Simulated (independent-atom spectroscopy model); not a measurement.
**X-ray reflectivity of HfN / ZrO₂ / SnO₂ / SiO₂ / Si**

Calculated: specular X-ray reflectivity by Parratt recursion with Névot-Croce roughness and Henke factors; no beam divergence or background; θ is the grazing angle of incidence, not 2θ. Photon energy 8047.8 eV; layers from the top.

| layer | density (g/cm³) | thickness (nm) | roughness of its top (nm) |
| --- | --- | --- | --- |
| HfN | 13.65 | 2.29 | 0.47 |
| ZrO₂ | 5.6 | 11.5 | 0.76 |
| SnO₂ | 6.22 | 10.2 | 0.12 |
| SiO₂ | 2.14 | 6.66 | 0.38 |
| Si | 2.33 | substrate | 0.5 |

(θ (°), log₁₀ R): (0.080, -0.01), (0.110, -0.02), (0.140, -0.02), (0.170, -0.03), (0.200, -0.04), (0.230, -0.05), (0.260, -0.06), (0.290, -0.08), (0.320, -0.13), (0.350, -0.33), (0.380, -0.98), (0.410, -0.64), (0.440, -0.71), (0.470, -1.05), (0.500, -1.26), (0.530, -1.13), (0.560, -1.11), (0.590, -1.29), (0.620, -1.58), (0.650, -1.67), (0.680, -1.54), (0.710, -1.48), (0.740, -1.56), (0.770, -1.76), (0.800, -2.01), (0.830, -2.06), (0.860, -1.95), (0.890, -1.93), (0.920, -2.04), (0.950, -2.27), (0.980, -2.47), (1.010, -2.40), (1.040, -2.28), (1.070, -2.28), (1.100, -2.43), (1.130, -2.71), (1.160, -2.96), (1.190, -2.90), (1.220, -2.77), (1.250, -2.76)

The reflectivity stays below one half from 0.35° on. Away from its ends the grid shows 6 minima deeper than 0.02 in log₁₀ R, and log₁₀ R is -2.8 at 1.25°.
